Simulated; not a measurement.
FeCo in space group Cmmm (No. 65; Fe on 2c, Co on 2a), PBEsol in a plane-wave PAW code, all energies at zero smearing, with the estimated change up to a 700 eV cutoff added, with one set of potentials and settings (totals compare only within such a set). Cell of 2 atoms (1 Fe, 1 Co): -9541.830 eV.

```json
[
 {"element": "Fe", "reference phase": "Im-3m, 1 atoms in the cell, spin-polarised", "E (eV/atom)": "-4448.8575"},
 {"element": "Co", "reference phase": "P6_3/mmc, 2 atoms in the cell, spin-polarised", "E (eV/atom)": "-5093.0002"}
]
```

Formation energy per atom, worked out: (-9541.830 − 1×(-4448.8575) − 1×(-5093.0002))/2 = 0.014 eV/atom (1 kJ per mol of atoms), at 0 K, without zero-point energy or fitted corrections.

The first step of the workflow began from a Materials Project structure, measured or hypothetical; the Crystallography Open Database copy checked does not list it. With Fe and Co taken as one species the cell has the higher symmetry Im-3m, so it may be an ordered model of a mixed-site phase. It is not the phase usual at ambient conditions (space group No. 221). Symmetry was held in the PBEsol relaxation; whether a distortion lowers the energy is not shown. Spin order of the final state: ferromagnetic, chosen from 5 collinear starts compared on coarse meshes (ties went to the first, and starts can fall back to one state), not a proven ground state. The references are the lowest solids computed at this level, not always the standard phases.

Potentials: the earlier of the program's two PAW sets. The files were generated under PBE; for other functionals the program regenerates the frozen cores, and for LDA and PBEsol the local potential too.
